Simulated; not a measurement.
With PBEsol (plane waves, PAW), K2Sn2O3 in the cubic phase (I2_13; K on 8a, Sn on 8a, O on 12b) relaxes to a = 8.312 Å. Sn has 3 nearest neighbours from 2.07 Å (trigonal pyramidal). Its formation energy from the elements is -1.45 eV/atom, with no fitted shifts.

It is gapped at this level: 1.07 eV (indirect). The valence maximum lies at H and the conduction minimum on the Γ–H line, 83 % of the way from Γ (6 equivalent valleys). The screened hybrid HSE06 puts the gap at 1.76 eV. Gap from PBEsol with spin–orbit coupling: 0.95 eV. The electron mass is 0.42, 0.49, 1.9 mₑ (principal values). The hole mass is 0.20 mₑ (isotropic).

The bulk modulus is 25.0 GPa.

The first step of the workflow began from a Materials Project structure, measured or hypothetical; the Crystallography Open Database copy checked does not list it. COD files the formula under space group No. 166. Its standing as an ambient phase is unchecked. Symmetry was held in the PBEsol relaxation; its stability against distortions is not shown here. The references are the lowest solids computed at this level, not always the standard phases (solids in place of the gases). Scalar-relativistic: spin–orbit coupling is off unless named, which matters more the heavier the elements.

Potentials: the earlier of the program's two PAW sets. The files were generated under PBE; for other functionals the program regenerates the frozen cores, and for LDA and PBEsol the local potential too.
